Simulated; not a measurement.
# Does relaxation matter for the field gradients of KCl with Ag replacing K?

Start: a supercell of KCl (rock salt type, Fm-3m) built from an entry of the Crystallography Open Database (COD), with all atoms left at the host's positions.

Space group Fm-3m (No. 225); a = 18.8788 Å.

| site | Wyckoff | site symmetry | x | y | z |
| --- | --- | --- | --- | --- | --- |
| Ag | 4a | m-3m | 0.0000 | 0.0000 | 0.0000 |
| K2 | 48h | m.m2 | 0.1667 | 0.1667 | 0.0000 |
| K5 | 32f | .3m | 0.3333 | 0.1667 | 0.1667 |
| K15 | 24e | 4m.m | 0.5000 | 0.5000 | 0.3333 |
| Cl28 | 32f | .3m | 0.1667 | 0.1667 | 0.1667 |
| Cl30 | 24e | 4m.m | 0.5000 | 0.5000 | 0.1667 |
| Cl32 | 48i | m.m2 | 0.5000 | 0.3333 | 0.3333 |
| Cl41 | 4b | m-3m | 0.5000 | 0.5000 | 0.5000 |

One atom of each set is listed; the run and its k-mesh use a cell of 54 atoms with edges of 13.35, 13.35, 13.35 Å.

Method: Kohn–Sham DFT, PBE, plane waves and PAW, scalar-relativistic, 420 eV cutoff, Γ-centred 2×2×2 k-points, Fermi–Dirac smearing 0.01 eV.

The largest force at the start is 0.34 eV/Å. Relaxing the ions at fixed cell moves them by 0.197 Å at most (atom 36, Cl) and 0.069 Å rms.

```tsv
site	moved (Å)	first shell before	first shell after	V_zz before (10²¹ V/m²)	η before
Ag	0.000	6 Cl at 3.15 Å	6 Cl at 2.95 Å	0.00	–
K2	0.037	6 Cl at 3.15 Å	6 Cl at 3.13–3.17 Å	0.063	0.87
K15	0.039	6 Cl at 3.15 Å	6 Cl at 3.15–3.30 Å	0.095	0.00
Cl28	0.003	6 K at 3.15 Å	6 K at 3.14–3.15 Å	-0.065	0.00
Cl30	0.197	5 K at 3.15 Å, 1 Ag at 3.15 Å	1 Ag at 2.95 Å, 5 K at 3.13–3.30 Å	3.65	0.00
Cl32	0.004	6 K at 3.15 Å	6 K at 3.15–3.17 Å	0.032	0.38
```

**Question.** How do the gradients change?

**Answer.** 

```json
{"site": "Ag", "V_zz after": "0.00", "η after": "–", "change of V_zz": "0.00"}
{"site": "K2", "V_zz after": "-0.39", "η after": "0.93", "change of V_zz": "–"}
{"site": "K15", "V_zz after": "0.54", "η after": "0.00", "change of V_zz": "+0.44"}
{"site": "Cl28", "V_zz after": "-0.094", "η after": "0.00", "change of V_zz": "-0.03"}
{"site": "Cl30", "V_zz after": "3.69", "η after": "0.00", "change of V_zz": "+0.04"}
{"site": "Cl32", "V_zz after": "0.34", "η after": "0.17", "change of V_zz": "+0.31"}
```

The largest change of V_zz along a kept axis is on K15, from 0.095 to 0.54. In per cent, |V_zz| changes by +1 on Cl (all sites that start above 0.5). On K2 the largest principal value lies along another axis in the second run, so the two V_zz can't be compared directly. Other sites with |V_zz| of 0.02 or less aren't listed.

The defect repeats with the cell of 54 atoms, so it feels its images: sites between two images don't show the values beside a lone defect, and zeros or small values of η there can come from the images' arrangement. Without spin–orbit coupling (the program notes it for Ag) the gradients can shift by some per cent, and by up to a factor of two, as the program warns.
Before: The neighbours have not yet relaxed around the defect (largest force 0.34 eV/Å), so a real crystal will differ.
After: The relaxation keeps the site symmetry m-3m of the start, so the impurity can't leave its site; a start off the site could end lower.

Of two timed runs behind this (inputs of 54 atoms), the shorter took 48 s of wall time and the longer 2 min, on 4 threads of Arm Neoverse V2. Launch command: `dft run input.yaml --threads 4 --pin off --max-ram 8192MiB --backend cpu --events-out ev --progress --plain --runs-dir out`. The machines were shared, and the program was a development build.
